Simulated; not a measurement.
Input:

Input:
```yaml
crystal:
  lattice:
    - [0.0, 3.349758766, 3.349758766]
    - [3.349758766, 0.0, 3.349758766]
    - [3.349758766, 3.349758766, 0.0]
  atoms:
    - { symbol: K, position: [0.0, 0.0, 0.0] }
    - { symbol: Br, position: [0.5, 0.5, 0.5] }
kpoints:
  mp_grid: { grid: [7, 7, 7] }
basis: { xc_grid: 2 }
hamiltonian:
  xc: pbe
  pseudopotentials: { kind: paw }
scf:
  occupations: { method: gaussian, width: 0.01 }
relax:
  f_tol: 0.01
  max_steps: 60
  cell: { stress_tol: 0.004 }
output: { eigenvalues: true }
```

Output (shortened):

```
Pseudopotential: K, paw, valence charge 9
Pseudopotential: Br, paw, valence charge 7
Functional definition: PBE
Crystal: 2 atoms, lattice volume = 75.175 Å³
Basis set: ecut = 420 eV, 1459 PW (Γ), exchange–correlation on 64×64×64 points (8 copies of the dense FFT grid, shifted against one another)
Bands: 12, of which v1, the nominal top of the filled ones, is band 8 counted from 1 (7 counted from 0)
Symmetry: 48 space group operations
Space group: Fm-3m (ITA 225), of the structure as read, at distance tolerance 4.2e-5 Å
k-points: 20 of 343
SCF iter   1: F=—  HF=-4324.504227 eV  |F-HF|=—  |Δ(HF+E_count)|=         —  Δρ=1.78e-4  dr2=1.60e-5  ethr=1.77e-3  ⟨swp⟩=7.3  Hψ=1698  notcnv=0
preconditioner: auto → none
SCF iter   2: F=—  HF=-4324.504003 eV  |F-HF|=—  |Δ(HF+E_count)|=   2.24e-4  Δρ=1.77e-4  dr2=3.63e-5  ethr=1.00e-7  ⟨swp⟩=3.4  Hψ=821  notcnv=0
SCF iter   3: F=—  HF=-4324.504003 eV  |F-HF|=—  |Δ(HF+E_count)|=   3.71e-7  Δρ=5.97e-5  dr2=2.00e-6  ethr=1.00e-7  ⟨swp⟩=2.0  Hψ=380  notcnv=0
SCF iter   4: F=—  HF=-4324.504011 eV  |F-HF|=—  |Δ(HF+E_count)|=   7.91e-6  Δρ=3.18e-5  dr2=1.21e-6  ethr=1.25e-8  ⟨swp⟩=2.0  Hψ=380  notcnv=0
SCF iter   5: F=—  HF=-4324.504011 eV  |F-HF|=—  |Δ(HF+E_count)|=   5.51e-8  Δρ=1.15e-5  dr2=1.59e-7  ethr=7.58e-9  ⟨swp⟩=2.0  Hψ=300  notcnv=0
SCF iter   6: F=-4324.504011 eV  HF=-4324.504011 eV  |F-HF|=9.49e-9  |Δ(HF+E_count)|=   4.00e-9  Δρ=3.22e-6  dr2=1.33e-8  ethr=6.25e-10  ⟨swp⟩=5.0  Hψ=1123  notcnv=0
SCF 1 converged in 6 iterations: F = -4324.504011 eV  dr2 = 1.33e-8
relax step   1: F+E_penalty+E_count = -4324.50401089 eV  Δ(F+E_penalty+E_count) = +0.000e0 eV  max|allowed force component| = 0.0 eV/Å  Δτ_max = 0.0000 Å  P = +0.036 GPa  Ω = 75.175 Å³  (6 SCF iters, dr2 threshold 1.00e-7 eV, accepted)
Crystal: 2 atoms, lattice volume = 75.259 Å³
iter 1 solved again at ethr=6.90e-9 eV; its pass at ethr=3.10e-3 eV (dr2=1.10e-6 eV) is discarded
SCF iter   1: F=—  HF=-4324.504029 eV  |F-HF|=—  |Δ(HF+E_count)|=         —  Δρ=2.55e-5  dr2=1.29e-6  ethr=6.90e-9  ⟨swp⟩=2.8  Hψ=1798  notcnv=0
preconditioner: auto → none
SCF iter   2: F=—  HF=-4324.504023 eV  |F-HF|=—  |Δ(HF+E_count)|=   5.75e-6  Δρ=1.10e-5  dr2=9.80e-8  ethr=6.90e-9  ⟨swp⟩=2.0  Hψ=359  notcnv=0
SCF iter   3: F=—  HF=-4324.504023 eV  |F-HF|=—  |Δ(HF+E_count)|=   1.45e-9  Δρ=4.62e-6  dr2=1.65e-8  ethr=6.12e-10  ⟨swp⟩=2.6  Hψ=392  notcnv=0
SCF iter   4: F=-4324.504023 eV  HF=-4324.504023 eV  |F-HF|=3.85e-10  |Δ(HF+E_count)|=   6.86e-9  Δρ=1.08e-6  dr2=1.45e-9  ethr=2.06e-11  ⟨swp⟩=4.9  Hψ=817  notcnv=0
SCF 2 converged in 4 iterations: F = -4324.504023 eV  dr2 = 1.45e-9
relax step   2: F+E_penalty+E_count = -4324.50402337 eV  Δ(F+E_penalty+E_count) = -1.248e-5 eV  max|allowed force component| = 0.0 eV/Å  Δτ_max = 0.0000 Å  P = +0.021 GPa  Ω = 75.259 Å³  energy of the carried Pulay correction = -2.710e-6 eV  (4 SCF iters, dr2 …
Crystal: 2 atoms, lattice volume = 75.377 Å³
iter 1 solved again at ethr=1.18e-8 eV; its pass at ethr=3.10e-3 eV (dr2=1.90e-6 eV) is discarded
SCF iter   1: F=—  HF=-4324.504033 eV  |F-HF|=—  |Δ(HF+E_count)|=         —  Δρ=3.31e-5  dr2=2.19e-6  ethr=1.18e-8  ⟨swp⟩=2.8  Hψ=1817  notcnv=0
preconditioner: auto → none
SCF iter   2: F=—  HF=-4324.504027 eV  |F-HF|=—  |Δ(HF+E_count)|=   6.09e-6  Δρ=1.55e-5  dr2=2.00e-7  ethr=1.18e-8  ⟨swp⟩=2.0  Hψ=360  notcnv=0
SCF iter   3: F=—  HF=-4324.504027 eV  |F-HF|=—  |Δ(HF+E_count)|=   7.27e-9  Δρ=6.52e-6  dr2=3.31e-8  ethr=1.25e-9  ⟨swp⟩=2.9  Hψ=397  notcnv=0
SCF iter   4: F=-4324.504027 eV  HF=-4324.504027 eV  |F-HF|=6.28e-10  |Δ(HF+E_count)|=   1.82e-8  Δρ=8.50e-7  dr2=9.66e-10  ethr=6.96e-12  ⟨swp⟩=3.1  Hψ=1034  notcnv=0
SCF 3 converged in 4 iterations: F = -4324.504027 eV  dr2 = 9.66e-10
relax step   3: F+E_penalty+E_count = -4324.50402737 eV  Δ(F+E_penalty+E_count) = -4.002e-6 eV  max|allowed force component| = 0.0 eV/Å  Δτ_max = 0.0000 Å  P = +0.000 GPa  Ω = 75.377 Å³  energy of the carried Pulay correction = -6.468e-6 eV  (4 SCF iters, dr2 …
Crystal: 2 atoms, lattice volume = 75.377 Å³
iter 1 solved again at ethr=1.24e-6 eV; its pass at ethr=3.10e-3 eV (dr2=1.99e-4 eV) is discarded
SCF iter   1: F=—  HF=-4324.504038 eV  |F-HF|=—  |Δ(HF+E_count)|=         —  Δρ=2.00e-6  dr2=2.15e-9  ethr=1.24e-6  ⟨swp⟩=3.3  Hψ=2325  notcnv=0
preconditioner: auto → none
SCF iter   2: F=—  HF=-4324.504033 eV  |F-HF|=—  |Δ(HF+E_count)|=   4.95e-6  Δρ=1.48e-6  dr2=1.05e-9  ethr=1.34e-11  ⟨swp⟩=4.2  Hψ=641  notcnv=0
SCF iter   3: F=—  HF=-4324.504033 eV  |F-HF|=—  |Δ(HF+E_count)|=  1.56e-10  Δρ=8.06e-7  dr2=2.75e-10  ethr=6.57e-12  ⟨swp⟩=2.4  Hψ=332  notcnv=0
SCF iter   4: F=—  HF=-4324.504033 eV  |F-HF|=—  |Δ(HF+E_count)|=  2.50e-10  Δρ=4.38e-7  dr2=9.30e-11  ethr=1.72e-12  ⟨swp⟩=2.0  Hψ=396  notcnv=0
SCF iter   5: F=—  HF=-4324.504033 eV  |F-HF|=—  |Δ(HF+E_count)|=  3.18e-11  Δρ=1.84e-7  dr2=1.71e-11  ethr=5.81e-13 (applied; sched 1.00e-12)  ⟨swp⟩=2.2  Hψ=326  notcnv=0
SCF iter   6: F=—  HF=-4324.504033 eV  |F-HF|=—  |Δ(HF+E_count)|=  6.37e-12  Δρ=8.80e-8  dr2=3.45e-12  ethr=1.07e-13 (applied; sched 1.00e-12)  ⟨swp⟩=2.0  Hψ=396  notcnv=0
SCF iter   7: F=—  HF=-4324.504033 eV  |F-HF|=—  |Δ(HF+E_count)|=  9.09e-13  Δρ=2.41e-8  dr2=2.50e-13  ethr=2.16e-14 (applied; sched 1.00e-12)  ⟨swp⟩=2.0  Hψ=340  notcnv=0
SCF iter   8: F=-4324.504033 eV  HF=-4324.504033 eV  |F-HF|=0.00e0  |Δ(HF+E_count)|=    0.00e0  Δρ=5.24e-9  dr2=1.17e-14  ethr=1.00e-12  ⟨swp⟩=4.0  Hψ=747  notcnv=0
SCF 4 converged in 8 iterations: F = -4324.504033 eV  dr2 = 1.17e-14
relax step   4: F+E_penalty+E_count = -4324.50403272 eV  Δ(F+E_penalty+E_count) = -5.348e-6 eV  max|allowed force component| = 0.0 eV/Å  Δτ_max = 0.0000 Å  P =  0.000 GPa  Ω = 75.377 Å³  stress off target by 5.05e-6 GPa  SCF on the basis re-selected at this …
basis re-selected at this cell: Δ(F+E_penalty+E_count) = -5.348e-6 eV, ΔP =  0.000 GPa vs the last step
the relaxation is at rest under the 48 symmetry operations that the run kept from its start: a minimum is not shown …
SCF converged after 8 iterations
Free energy (F): -4324.504033 eV
Harris-Foulkes:  -4324.504033 eV  (|F-HF|=0.00e0)
Internal energy: -4324.504033 eV  (E = F + TS)
E sigma→0 (E₀):  -4324.504033 eV
Fermi energy:    2.912277 eV
--- Per-component energies (eV) ---
  E_band       = -138.972947
  E_kinetic    = 387.929579
  E_local      = -858.099871  (includes V_loc(G=0)·N_el)
  E_nonlocal   = 82.769796
  E_hartree    = 279.048381
  E_xc         = -400.393170
  E_vxc        = -269.333919  (∫ρ·V_xc dr)
  E_paw        = -3028.361914  (= ΣΔE_a)
  E_vpaw       = -40.335288  (= ΣTr[D̂ρ^β])
  E_aug_tail   = -0.000004  (compensation charges beyond the density's cutoff)
  E_ewald      = -787.396829
  E_smearing   =  0.000000  (= −TS)
  E_closure    = 0.000000  (closes the sum)
  Σ components = -4324.504033   (vs F -4324.504033, Δ=0.00e0)
  [band-id]    e_kinetic+e_local+e_nonlocal+2·e_hartree+e_vxc+e_vpaw+e_augmentation_tail = -138.972945   (vs E_band -138.972947, Δ=2.26e-6)
--- Forces (eV/Å), atoms counted from 1 ---
  atom   1  K      0.00000000     0.00000000     0.00000000
  atom   2  Br     0.00000000     0.00000000     0.00000000
  max |Σ_I F_I| component: 0.0 eV/Å
--- Stress (GPa, compression-positive) ---
       -0.000005       0.000000       0.000000
        0.000000      -0.000005       0.000000
        0.000000       0.000000      -0.000005
  P = ⅓ Tr σ =  0.0000 GPa ( 0.000 kbar)
--- Band table (eV; the first three rows and the last of 20) ---
  k-point 0: bands = ["-27.1231", "-11.4798", "-10.5972", "-10.5972", "-10.5972", "0.7568", "0.7568", "0.7568", "5.0677", "8.3462", "8.3462", "8.3462"]
  k-point 1: bands = ["-27.1223", "-11.5170", "-10.5981", "-10.5981", "-10.5487", "0.4978", "0.6974", "0.6974", "5.5440", "8.2198", "8.5743", "8.5743"]
  k-point 2: bands = ["-27.1205", "-11.5895", "-10.6002", "-10.6002", "-10.4506", "0.0253", "0.5703", "0.5703", "6.5245", "8.2414", "9.1988", "9.1988"]
  k-point 19: bands = ["-27.1176", "-11.4983", "-10.6518", "-10.6323", "-10.5033", "0.1342", "0.1725", "0.3732", "7.7664", "8.4539", "8.8914", "9.6079"]
--- Relaxed structure (3 steps of the walk, 3 accepted, 1 SCFs on fresh bases) ---
  F+E_penalty+E_count = -4324.50403272 eV   max|allowed force component| = 0.0 eV/Å   (the final SCF, on the basis selected at the relaxed cell)
  cell:  # Å, volume = 75.3768 Å³
    - [0.0, 3.3527608855064126, 3.3527608855064126]
    - [3.3527608855064126, 0.0, 3.3527608855064126]
    - [3.3527608855064126, 3.3527608855064126, 0.0]
  atoms:
    - { symbol: K, position: [0.0, 0.0, 0.0] }
    - { symbol: Br, position: [0.5, 0.5, 0.5] }
```

Cost: roughly 6 core-seconds on shared cores.

The cell was relaxed with PBE under the symmetry of its start. Scalar-relativistic: spin–orbit coupling is off unless named, which matters more the heavier the elements.

Potentials: the later of the program's two PAW sets.

The program is a plane-wave DFT code.
